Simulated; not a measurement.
## Is this In6GeO stable against decomposition?

All numbers below come from DFT PBE, scalar-relativistic, plane waves, PAW. All cells share a 420 eV cutoff and Γ-centred k meshes spaced about 0.3 Å⁻¹ or finer (0.25 for metals, 2π included). No spin polarisation.

Energies over the elements count from the elements' standard structures at the same level (O₂ as a molecule), with no fitted energy shifts.

All energies are static (0 K, no zero-point motion).

The competitors are the elements and 5 reference phases of this chemical system (from databases or known types: GeO2, In2Ge2O7, In2O3, In3Ge, InO2), relaxed at the same level; other known phases may be missing.

The candidate was reached from: a relaxed cell, shaken at random and relaxed again.

```
CELL_PARAMETERS angstrom
3.55294 -5.30761 0.00000
3.55294 5.30761 0.00000
-3.47774 0.00000 5.25178
ATOMIC_POSITIONS crystal
In 0.87570 0.87570 0.30162
In 0.46079 0.46079 0.62826
In 0.15855 0.49738 0.03840
In 0.49738 0.15855 0.03840
In 0.54735 0.00269 0.54420
In 0.00269 0.54735 0.54420
Ge 0.95221 0.95221 0.89668
O 0.50125 0.50125 0.00690
```

Task: Where does it stand against these competitors?

Result: Not stable. Its formation energy is -0.200 eV/atom. The lowest competing mixture at this composition is this:

```csv
phase,space group,source,share of atoms,ΔE_f (eV/atom)
In,-,element,0.6667,-0.0017
Ge,-,element,0.1250,-0.0032
In2O3,Ia-3 (No. 206),Materials Project,0.2083,-1.556
```

The lowest database cells of In (-0.0017) and Ge (-0.0032) lie slightly below the reference, hence the non-zero entries.

The mixture lies at -0.326 eV/atom, and the candidate lies 126 meV/atom above it. The candidate matches no cell in the subsets of the Crystallography Open Database and the Materials Project at hand. It is metastable at best. Phonons aren't part of this comparison.
